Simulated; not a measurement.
## How far is this Ta₃Rh from the hull?

Theory: DFT PBE, scalar-relativistic, plane waves, PAW. All cells share a 420 eV cutoff and Γ-centred k meshes spaced at most about 0.3 Å⁻¹ (about 0.25 or finer for metals, 2π included). No spin polarisation.

Formation energies are uncorrected and refer to the elements' standard structures at the same level.

Temperature and zero-point effects are left out. The k mesh leaves some 4 meV/atom of noise in the energy of each metallic cell. Spin–orbit coupling, which can matter for Ta, is left out.

The competitors are the elements and 2 reference phases of this chemical system (from databases or known types: TaRh2, TaRh3), relaxed at the same level; other known phases may be missing.

The candidate was reached from: SnPd3 type (P4/mmm).

Space group P4/mmm (No. 123). a = 4.542 Å, b = 4.542 Å, c = 3.308 Å, α = 90.00°, β = 90.00°, γ = 90.00°
```json
{"atom": "Ta", "site": "2e", "symmetry": "mmm.", "x": "0.0000", "y": "0.5000", "z": "0.5000"}
{"atom": "Ta", "site": "1c", "symmetry": "4/mmm", "x": "0.5000", "y": "0.5000", "z": "0.0000"}
{"atom": "Rh", "site": "1a", "symmetry": "4/mmm", "x": "0.0000", "y": "0.0000", "z": "0.0000"}
```

Question: Where does it stand against these competitors?

Answer: Stable against them. Its formation energy is -0.240 eV/atom. The lowest competing mixture at this composition is this:

```
phase    space group             source  share of atoms  ΔE_f (eV/atom)
   Ta              -            element          0.6250         -0.0011
TaRh2  Pnma (No. 62)  Materials Project          0.3750          -0.578
```

The lowest database cell of Ta (-0.0011) lies slightly below the reference, hence the non-zero entry.

The mixture lies at -0.217 eV/atom, and the candidate lies 23 meV/atom below it. The candidate matches no cell in the subsets of the Crystallography Open Database and the Materials Project at hand. So it is stable against the phases compared, though an unlisted phase or errors of the functional could undo that. Checks: no imaginary mode at Γ (other wave vectors untested).
